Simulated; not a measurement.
Given:

GeTe:
```
CELL_PARAMETERS angstrom
      0.00000     2.98650     2.98650
      2.98650     0.00000     2.98650
      2.98650     2.98650     0.00000
ATOMIC_POSITIONS crystal
  Te 0.00000 0.00000 0.00000
  Ge 0.50000 0.50000 0.50000
```

This is the HSE06-relaxed structure.

Q: All from plane-wave PAW HSE06, unless another level is named. Give the band gap.

A: 0.49 eV (direct).

Q: Give the valence-band maximum.

A: at L.

Space group Fm-3m (rock salt). This is a known high-temperature phase of the composition, computed here at zero pressure and temperature. The HSE06 relaxation kept the symmetry of its start; whether a distortion lowers the energy is not shown. The hybrid was solved on a coarse mesh, the path and, where they were found, the r²SCAN edge points; its band edges are the extreme levels among these. Scalar-relativistic: spin–orbit coupling is off unless named, which matters more the heavier the elements.

Potentials: the later of the program's two PAW sets.
